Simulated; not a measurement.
Input:

H:
```yaml
crystal:
  lattice:
    - [3.42217, 0.00000, 0.00000]
    - [-1.71109, 2.96369, 0.00000]
    - [0.00000, 0.00000, 5.03620]
  atoms:
    - { symbol: H, position: [0.33333, 0.66667, 0.17546] }
    - { symbol: H, position: [0.66667, 0.33333, 0.82454] }
    - { symbol: H, position: [0.66667, 0.33333, 0.67546] }
    - { symbol: H, position: [0.33333, 0.66667, 0.32454] }
```

This is the PBE+D3(BJ)-relaxed structure.

Question: All from the unnamed program at the PBE+D3(BJ) level (PAW), unless another level is named. Estimate the band gap.

Answer: 8.64 eV (indirect).

Question: And the conduction-band minimum?

Answer: at Γ.

Question: Next, the valence-band maximum?

Answer: on the K–Γ line, 53 % of the way from K.

Space group P6_3/mmc. The PBE+D3(BJ) relaxation kept the symmetry of its start. The substance is a gas or liquid at ambient conditions; this is its low-temperature solid.

Potentials: the later of the program's two PAW sets.
